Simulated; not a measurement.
## Structure search for Ga3Pt2

These are results of an electronic-structure code, DFT PBE, scalar-relativistic, plane waves, PAW, not measurements. Settings: cutoff 420 eV, Γ-centred meshes spaced at most about 0.3 Å⁻¹, and about 0.25 Å⁻¹ or finer for metals (2π included), Gaussian smearing. No spin polarisation.

The zero of energy is the elements' standard structures at the same level; no fitted shifts are applied.

Temperature and zero-point effects are left out. The comparison covers the computed candidates alone. Spin–orbit coupling, which can matter for Pt, is left out.

Invented guesses and database cells were relaxed alike, and ends that match in structure were merged. ΔE counts from the first row. Coordination counts all near atoms (those within 1.25 times the shortest distance at each site; a plus sign parts nearer from farther groups; a slash parts the counts of unlike sites). The ends were matched against large subsets of the Crystallography Open Database and the Materials Project, so a missing match doesn't prove that a structure is unreported.

```json
{"#": "1", "reached from": "a cell as deposited in COD", "type and space group": "P-3m1 (No. 164)", "atoms": "5", "Å³/atom": "17.0", "coordination": "Ga 11/6+6, Pt 11", "ΔE (meV/atom)": "0", "gap on mesh (eV)": "0.00", "in databases": "COD"}
{"#": "2", "reached from": "random cell", "type and space group": "P4mm (No. 99)", "atoms": "5", "Å³/atom": "20.0", "coordination": "Ga 1+4/8, Pt 5/4+4", "ΔE (meV/atom)": "337", "gap on mesh (eV)": "0.00", "in databases": "no match"}
{"#": "3", "reached from": "random cell", "type and space group": "P6/mmm (No. 191)", "atoms": "5", "Å³/atom": "19.4", "coordination": "Ga 5/6, Pt 8", "ΔE (meV/atom)": "374", "gap on mesh (eV)": "0.00", "in databases": "no match"}
{"#": "4", "reached from": "random cell", "type and space group": "P4/mmm (No. 123)", "atoms": "5", "Å³/atom": "24.5", "coordination": "Ga 2/4, Pt 4/6", "ΔE (meV/atom)": "409", "gap on mesh (eV)": "0.00", "in databases": "no match"}
```

The lowest: Space group P-3m1 (No. 164), trigonal, a = 4.300 Å, c = 5.309 Å. Ga on a site of symmetry -3m is surrounded by 6 Pt at 2.63 Å and 6 Ga at 3.12 Å; around Ga on a site of symmetry 3m lie 5 Pt at 2.54–2.77 Å, 3 Ga at 2.91 Å and 3 Ga at 3.12 Å; Pt has 8 Ga at 2.54–2.77 Å and 3 Pt at 3.04 Å. Its energy over the elements is −0.59 eV/atom. It is a structure that the Crystallography Open Database (COD) lists.

```xyz
5
Lattice="4.2996 0.0000 0.0000 -2.1498 3.7236 0.0000 0.0000 0.0000 5.3086" Properties=species:S:1:pos:R:3 pbc="T T T"
Ga    0.0000    0.0000    0.0000
Ga    0.0000    2.4824    3.4169
Ga    2.1498    1.2412    1.8917
Pt    0.0000    2.4824    0.8764
Pt    2.1498    1.2412    4.4322
```

The second: Space group P4mm (No. 99), tetragonal, a = 3.933 Å, c = 6.471 Å. Ga on a site of symmetry 2mm is surrounded by 4 Pt at 2.49–2.57 Å, 4 Ga at 2.78 Å and 2 Ga at 3.16 Å; Ga on a site of symmetry 4mm is surrounded by 1 Pt at 2.47 Å, 4 Pt at 2.90 Å and 4 Ga at 3.16 Å; Pt on its first site is surrounded by 4 Ga at 2.57 Å and 4 Ga at 2.90 Å; around Pt on its second site lie 5 Ga at 2.47–2.49 Å. Counting all near atoms, the first has Ga 11/6+6, Pt 11 and the second has Ga 1+4/8, Pt 5/4+4. Cells relaxed within their symmetry can be saddle points. Some candidate types were left out of the draw beforehand, so a known form may be missing.
